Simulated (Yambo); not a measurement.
```xyz
4
Lattice="3.1152 0.0000 0.0000 -1.5576 2.6978 0.0000 0.0000 0.0000 5.0472" Properties=species:S:1:pos:R:3 pbc="T T T"
N      1.5576     0.8993     0.5677
N      0.0000     0.0000     3.1656
Al     0.0000     0.0000     5.0452
Ga     1.5576     0.8993     2.5091
```

Response from Yambo on PBE (stringent potentials; pw.x of Quantum ESPRESSO, ONCV potentials, no spin-orbit coupling) bands: 15×15×8 mesh, 41 bands, 4 Ry local-field block, 0.2 eV broadening.

Give the static electronic dielectric constant without and with local fields along each axis.


```csv
field along,"ε(0), independent particles","ε(0), RPA with local fields",refractive index √ε
x,5.03,4.75,2.18
z,5.23,4.95,2.23
```
Electronic (clamped-ion) response only. PBE gaps are usually too small, which raises these values. Convergence of the RPA response with its 15×15×8 mesh was not tested. x, y and z are Cartesian axes of the cell as given.

Geometry strained from the cell relaxed with PBEsol, atoms relaxed again.

The structure is a Materials Project entry; no match was found in the copy of COD used, and its stability was not checked.
